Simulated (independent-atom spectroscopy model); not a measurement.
Ion backscattering of Al₂CoO₄

Material: Al₂CoO₄, density 4.453 g/cm³ (from a DFT-relaxed cell). Simulated ion backscattering from a thin film (Rutherford cross sections with L'Ecuyer screening, mean atomic weights, no energy loss or resonances); ideal resolution, and atoms about as light as the ion give no peak.

Conditions: 1 MeV ⁴He ions, scattering angle 165°.

```csv
energy (keV),assignment,relative intensity,kinematic factor,cross section (b/sr)
366,O,31.5,0.3659,0.302
556,Al,45.0,0.5556,0.866
765,Co,100.0,0.7653,3.84
```

Question: How do the shares of the listed intensity compare with the atomic fractions?

Answer: Co: 56.7 % of the intensity, 14.3 % of the atoms; Al: 25.5 % of the intensity, 28.6 % of the atoms; O: 17.8 % of the intensity, 57.1 % of the atoms. The Rutherford cross section grows roughly as Z².
